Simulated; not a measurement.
Values for one crystal, relaxed and computed with HSE06 in a plane-wave PAW code; other levels are named.

| Item | Result |
|---|---|
| Volume per atom | 5.83 Å³ |
| Band gap | 6.52 eV (indirect) |
| Bulk modulus (Birch–Murnaghan fit) | 404 GPa |
| Pressure derivative B′ | 3.6 |
| Valence-band maximum | at Γ |
| Smallest direct gap on the standard path | 10.02 eV |
| Conduction-band minimum | at K (2 equivalent valleys) |

Pick the material that matches.
A. BN, wurtzite
B. AgBr, rock salt
C. BaO, rock salt
D. RbCl, rock salt

A, BN, wurtzite

Space group P6_3mc (wurtzite). The cell was relaxed with HSE06 under the symmetry of its start. The hybrid was solved on a coarse mesh, the path and, where they were found, the r²SCAN edge points; its band edges are the extreme levels among these.

Potentials: the later of the program's two PAW sets.
